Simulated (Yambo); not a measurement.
Yambo run on GaAlP₂ (space group P-4m2, No. 115). The wavefunctions are PBE (stringent potentials; pw.x of Quantum ESPRESSO, ONCV potentials, no spin-orbit coupling) ones on a 4×4×2 mesh (17 occupied bands); a = b = 3.8607 Å, c = 5.4467 Å, α = β = γ = 90.00°.

Yambo input:

```
rim_cut
HF_and_locXC
RandQpts= 1000000
RandGvec= 1 Ry
EXXRLvcs= 114 Ry
VXCRLvcs= 456 Ry
% QPkrange
 1 | 1 | 17 | 18 |
 6 | 6 | 17 | 18 |
 11 | 11 | 17 | 18 |
 12 | 12 | 17 | 18 |
%
```

k points by index: 1 = Γ, 6 = R, 11 = M, 12 = A.

Resulting energies as the program prints them:

```
#    K-point    Band    Eo [eV]    Ehf [eV]    Vxc [eV]    Vnlxc [eV]
#
    1    17    0.000000    -2.003143    -12.57848    -14.58162
    1    18    1.670954    5.361936    -9.210776    -5.519794
    6    17    -0.875274    -3.099462    -12.32203    -14.54622
    6    18    1.761115    5.794142    -11.49527    -7.462246
    11    17    -2.349214    -5.382194    -10.98382    -14.01680
    11    18    1.619208    5.293373    -8.976785    -5.302620
    12    17    -3.108765    -6.086651    -10.62479    -13.60268
    12    18    4.501050    8.856278    -9.844610    -5.489381
```
Exchange alone, without screening.

Geometry relaxed with PBEsol.

The structure is a Materials Project entry; no match was found in the copy of COD used, and its stability was not checked.
